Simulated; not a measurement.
**What DFT gives for YMnC₃**

```
CELL_PARAMETERS angstrom
1.78851 3.09780 0.00000
-3.57703 0.00000 0.00000
0.00000 0.00000 11.18748
ATOMIC_POSITIONS crystal
Y 0.00000 0.00000 0.00000
Y 0.00000 0.00000 0.50000
Mn 0.66667 0.33333 0.25000
Mn 0.33333 0.66667 0.75000
C 0.00000 0.00000 0.25000
C 0.00000 0.00000 0.75000
C 0.66667 0.33333 0.08707
C 0.33333 0.66667 0.58707
C 0.66667 0.33333 0.41293
C 0.33333 0.66667 0.91293
```

Single point with r2SCAN, no spin polarisation. Cutoff 500 eV, PAW datasets, 8×8×3 Γ-centred k mesh, cold filling (width 0.0662 eV).

- At the Fermi level: It is a metal, with about 1.6 states/eV a cell as the mean within 0.25 eV of the Fermi level, mostly C p (47 %) and Mn d (38 %).
- Stress: The pressure is 2.6 GPa (compression positive), so with the atoms held at these fractions the cell would first expand; the forces are large, so a full relaxation may end otherwise. The principal stresses -3.2, 5.5, 5.5 GPa differ, so its shape would change too.
- Forces: The largest is on C7 (and as large on other atoms): 2.25 eV/Å, components (0.00, 0.00, 2.25). It makes 0° with the line to a nearest neighbour, Mn3 at 1.82 Å, pointing towards it.
- Contacts: Mn–C at 1.82 Å: least valence density 1.03 e/Å³ and ELF 0.42 there. These are pseudo-fields; inside the PAW spheres they differ from the all-electron ones.

Origin: a known structure type with other elements, at an estimated volume, so it need not be a known compound. Caveats: no spin polarisation, so a magnetic state may lie lower; atoms or cell far from equilibrium.

The run behind this (10 atoms in its input) needed 79 s of wall time on one thread (processor not recorded). The program was a development build.
